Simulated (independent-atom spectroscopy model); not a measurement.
**Si₃Mo₅: photoelectron survey**

Material: Si₃Mo₅, density 8.261 g/cm³ (from a cell in the Crystallography Open Database). Simulated survey. Each area is atoms × Dirac-Hartree-Slater cross section × dipole angular factor (unpolarised light) × TPP-2M mean free path, with flat transmission and tabulated elemental binding energies, so there are no chemical shifts. The TPP-2M gap parameter is set to 0, which shortens the paths if the solid is an insulator. Listed are full shells bound by more than 14 eV, with kinetic energy above 150 eV and area above 1 % of the strongest (a doublet is listed only if both partners pass the cuts on binding and kinetic energy, and then whole if its stronger partner passes 1 %); Auger lines and the 2s levels of N, O and F are left out, and shallow levels are bands in real solids.

Conditions: photon energy 1486.7 eV, 90° between source and analyser.

| binding energy (eV) | assignment | relative intensity |
| --- | --- | --- |
| 35.5 | Mo 4p3/2 | 17.9 |
| 37.6 | Mo 4p1/2 | 9.2 |
| 63.2 | Mo 4s | 9.5 |
| 99.2 | Si 2p3/2 | 5.7 |
| 99.8 | Si 2p1/2 | 2.9 |
| 149.7 | Si 2s | 11.9 |
| 227.9 | Mo 3d5/2 | 94.9 |
| 231.1 | Mo 3d3/2 | 65.6 |
| 394.0 | Mo 3p3/2 | 100.0 |
| 411.6 | Mo 3p1/2 | 50.2 |
| 506.3 | Mo 3s | 39.2 |

Problem. How do the shares of the listed intensity compare with the atomic fractions?

Solution. Mo: 94.9 % of the intensity, 62.5 % of the atoms; Si: 5.1 % of the intensity, 37.5 % of the atoms. Subshell cross sections and mean free paths differ from peak to peak.
